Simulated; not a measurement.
**Question.** Volume from PBEsol minus that from r²SCAN (% of the latter), each on its own relaxed cell (plane waves, PAW; no spin–orbit coupling, no Hubbard U), over 19 phases of the class «oxides of main-group metals» (taken broadly: it also holds oxides of the non-metals and metalloids B, C and Si, and an oxynitride with Zn): what sign and size do you expect?

**Answer.** Mean 0.1 %, median 0.0 %, mean absolute 1.2 %; eight in ten lie between -2.0 and 1.9 %, and 58 % are above zero.

Some cases that may be named, with their rank among the 19 from the lowest: SnO, zinc blende -1.9 % (rank 3); ZnGaNO, P3m1 (Ga on 1b, N on 1b, Zn on 1c, O on 1c) -0.2 % (rank 5); B2O3, P3_121 (B on 6c, O on 6c, O on 3a) 0.0 % (rank 9); Mg3SnO, anti-perovskite 0.0 % (rank 10); MgO, rock salt 0.5 % (rank 11); SiCO4, I-4 (Si on 2a, C on 2c, O on 8g) 1.0 % (rank 16).

The phases are those computed here (of each formula those with measured values and the lowest at some level), not a balanced benchmark, and neither functional is the truth. Pairs that end in unlike spin orders or unlike minima (c/a over 6 % apart, 30 % for weakly bound crystals), magnets with 4f shells, solids of gases and phases set aside for tests are left out.

Built on a structure type that need not be the filed one of that space group: ZnGaNO, P3m1 (Ga on 1b, N on 1b, Zn on 1c, O on 1c). Typed or built starts, not in the databases checked: SnO, zinc blende; Mg3SnO, anti-perovskite; SiCO4, I-4 (Si on 2a, C on 2c, O on 8g). Not the usual ambient phase: SnO, zinc blende. Standing as an ambient phase not checked: ZnGaNO, P3m1 (Ga on 1b, N on 1b, Zn on 1c, O on 1c); B2O3, P3_121 (B on 6c, O on 6c, O on 3a). Unstable at this level: SnO, zinc blende with PBEsol; SnO, zinc blende with r²SCAN. All cells were relaxed under the symmetry of their starts (and spin orders); stability against distortions was not tested throughout. Scalar-relativistic: spin–orbit coupling is off unless named, which matters more the heavier the elements.

Potentials: the earlier of the program's two PAW sets. The files were generated under PBE; for other functionals the program regenerates the frozen cores, and for LDA and PBEsol the local potential too.

The program is a plane-wave DFT code.
